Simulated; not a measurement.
**How far is this YAl3N4 from the hull?**

Method: DFT PBE, scalar-relativistic, plane waves, PAW. Settings: cutoff 420 eV, Γ-centred meshes spaced at most about 0.3 Å⁻¹ (2π included), Gaussian smearing. No spin polarisation.

The zero of energy is the elements' standard structures at the same level (N₂ as a molecule); no fitted shifts are applied.

These are static total energies at zero pressure.

The competitors are the elements and 7 reference phases of this chemical system (from databases or known types: AlN, Y2Al, Y3Al2, YAl, YAl2, YAl3, YN), relaxed at the same level; other known phases may be missing.

The candidate was reached from: Y and Al ordered on zinc blende sites.

```xyz
8
Lattice="3.2681 0.0000 0.0000 0.0000 3.2681 0.0000 0.0000 0.0000 9.2410" Properties=species:S:1:pos:R:3 pbc="T T T"
Y     1.6340    1.6340    0.0000
Al    0.0000    0.0000    6.6941
Al    0.0000    0.0000    2.5469
Al    1.6340    1.6340    4.6205
N     1.6340    0.0000    7.7472
N     0.0000    1.6340    1.4938
N     1.6340    0.0000    3.5883
N     0.0000    1.6340    5.6528
```

Problem. Where does it stand against these competitors?

Solution. Not stable. Its formation energy is -1.222 eV/atom. The lowest competing mixture at this composition is this:

```json
{"phase": "AlN", "space group": "P6_3mc (No. 186)", "source": "Materials Project", "share of atoms": "0.7500", "ΔE_f (eV/atom)": "-1.368"}
{"phase": "YN", "space group": "Fm-3m (No. 225)", "source": "textbook type", "share of atoms": "0.2500", "ΔE_f (eV/atom)": "-1.699"}
```

The mixture lies at -1.451 eV/atom, and the candidate lies 0.23 eV/atom above it. The candidate matches no cell in the subsets of the Crystallography Open Database and the Materials Project at hand. The margin is far too high for a likely synthesis.
